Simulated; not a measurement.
KMgF3:
```cif
data_F3KMg
_chemical_formula_sum 'K1 Mg1 F3'
_space_group_name_H-M_alt 'Pm-3m'
_space_group_IT_number 221
_space_group_name_Hall '-P 4 2 3'
_cell_length_a 4.00539
_cell_length_b 4.00539
_cell_length_c 4.00539
_cell_angle_alpha 90.000
_cell_angle_beta 90.000
_cell_angle_gamma 90.000
loop_
_atom_site_label
_atom_site_type_symbol
_atom_site_symmetry_multiplicity
_atom_site_Wyckoff_symbol
_atom_site_fract_x
_atom_site_fract_y
_atom_site_fract_z
_atom_site_occupancy
K1 K 1 b 0.50000 0.50000 0.50000 1
Mg1 Mg 1 a 0.00000 0.00000 0.00000 1
F1 F 3 d 0.00000 0.00000 0.50000 1
```

This is the HSE06-relaxed structure.

### Question
All from plane-wave PAW HSE06, unless another level is named. Predict the smallest direct gap on the standard path.

### Answer
9.76 eV.

### Question
Give the band gap.

### Answer
9.46 eV (indirect).

### Question
Next, the conduction-band minimum?

### Answer
at Γ.

### Question
What about the valence-band maximum?

### Answer
at R.

The HSE06 relaxation kept the symmetry of its start. The hybrid was solved on a coarse mesh, the path and, where they were found, the r²SCAN edge points; its band edges are the extreme levels among these.

Potentials: the later of the program's two PAW sets.
